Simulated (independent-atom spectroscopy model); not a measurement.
Monte Carlo simulation with 6000 electron tracks, free-atom Dirac elastic cross sections and the Joy-Luo stopping power; no straggling, secondaries or channelling. Densities come from database cells, mostly DFT-relaxed, and some compounds are hypothetical. Beam energy 50 keV, normal incidence.

| material | density (g/cm³) | backscatter coefficient | depth holding 99 % of tracks (nm) |
| --- | --- | --- | --- |
| EuCdAu | 10.255 | 0.47 | 4100 |
| La₂Sn₃Pb₃ | 8.975 | 0.47 | 4800 |
| CeNi₂As₂ | 8.168 | 0.36 | 5200 |
| TbVO₄ | 5.61 | 0.37 | 7400 |
| AlCuNi₆ | 8.258 | 0.28 | 4900 |
| LiCoP₄O₁₂ | 2.689 | 0.14 | 16000 |

Cost: 6 timed runs behind this (inputs of 8 to 18 atoms) needed 1.8 to 3.6 s of wall time each (median 2.7 s), on one thread of Intel Xeon at 2.6 GHz (Ice Lake). The hosts were shared with other jobs.
